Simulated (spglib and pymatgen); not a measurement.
# TaCu$_{3}$Te$_{4}$: one structure

```
TaCu3Te4
1.0
    5.95981     0.00000     0.00000
    0.00000     5.95981     0.00000
    0.00000     0.00000     5.95981
Ta Cu Te
1 3 4
Direct
  0.00000   0.00000   0.00000
  0.00000   0.50000   0.00000
  0.50000   0.00000   0.00000
  0.00000   0.00000   0.50000
  0.25648   0.74352   0.74352
  0.74352   0.74352   0.25648
  0.74352   0.25648   0.74352
  0.25648   0.25648   0.25648
```

### Question
Give the reciprocal lattice vectors (with 2π) and the volume of the Brillouin zone.

### Answer
rows in 1/Å:
```
1.0543  0.0000  0.0000
0.0000  1.0543  0.0000
0.0000  0.0000  1.0543
```

Zone volume 1.172 Å⁻³.

### Question
How many irreducible k-points remain of a Γ-centred 4×4×4 mesh, with time reversal?

### Answer
10 of 64.

Coordinates from mp-9295 of the Materials Project (computed, not measured). (spglib and pymatgen; tolerance 0.01 Å.)
